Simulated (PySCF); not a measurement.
A molecule has these computed properties:

| Quantity | Value |
|---|---|
| orbital gap (HF/def2-TZVPD, PySCF; gas phase, geometry PBE-D3(BJ)/def2-TZVP) | 12.28 eV |
| highest occupied level (HF/def2-TZVPD, PySCF; gas phase, geometry PBE-D3(BJ)/def2-TZVP) | -17.56 eV |
| orbital gap (ωB97X/def2-TZVPD, PySCF; gas phase, geometry B3LYP-D3(BJ)/def2-TZVP) | 10.70 eV |
| mean static polarisability (ωB97X/def2-TZVPD, PySCF; gas phase, geometry B3LYP-D3(BJ)/def2-TZVP) | 58.1 bohr³ |
| orbital gap (PBE/def2-TZVPD, PySCF; gas phase, geometry B3LYP-D3(BJ)/def2-TZVP) | 4.20 eV |
| mean static polarisability (PBE/def2-TZVPD, PySCF; gas phase, geometry B3LYP-D3(BJ)/def2-TZVP) | 61.7 bohr³ |
| highest occupied level (PBE/def2-TZVPD, PySCF; gas phase, geometry B3LYP-D3(BJ)/def2-TZVP) | -13.45 eV |
| mean static polarisability (HF/def2-TZVPD, PySCF; gas phase, geometry PBE-D3(BJ)/def2-TZVP) | 55.3 bohr³ |
| highest occupied level (ωB97X/def2-TZVPD, PySCF; gas phase, geometry B3LYP-D3(BJ)/def2-TZVP) | -17.03 eV |

Task: Which substance is it?
A. BrZn+ (SMILES [Zn+][Br])
B. BrCs (SMILES [Br][Cs])
C. AlBr2+ (SMILES [Br][Al+][Br])
D. AlCl+ (SMILES [Al+][Cl], multiplicity 2)

Result: C, AlBr2+ (SMILES [Br][Al+][Br]). The others differ: BrZn+ (SMILES [Zn+][Br]) has orbital gap 1.45 eV (PBE/def2-TZVPD, PySCF; gas phase, geometry PBE0-D3(BJ)/def2-TZVP) and mean static polarisability 38.9 bohr³ (PBE/def2-TZVPD, PySCF; gas phase, geometry PBE0-D3(BJ)/def2-TZVP); AlCl+ (SMILES [Al+][Cl], multiplicity 2) has mean static polarisability 35.8 bohr³ (PBE/def2-TZVPD, PySCF; gas phase, geometry PBE0-D3(BJ)/def2-TZVPD) and mean static polarisability 35.8 bohr³ (ωB97X/def2-TZVPD, PySCF; gas phase, geometry B3LYP-D3(BJ)/def2-TZVPD); BrCs (SMILES [Br][Cs]) has highest occupied level -7.97 eV (ωB97X/def2-TZVPD, PySCF; gas phase, geometry PBE0-D3(BJ)/def2-TZVPD) and orbital gap 7.92 eV (ωB97X/def2-TZVPD, PySCF; gas phase, geometry PBE0-D3(BJ)/def2-TZVPD).
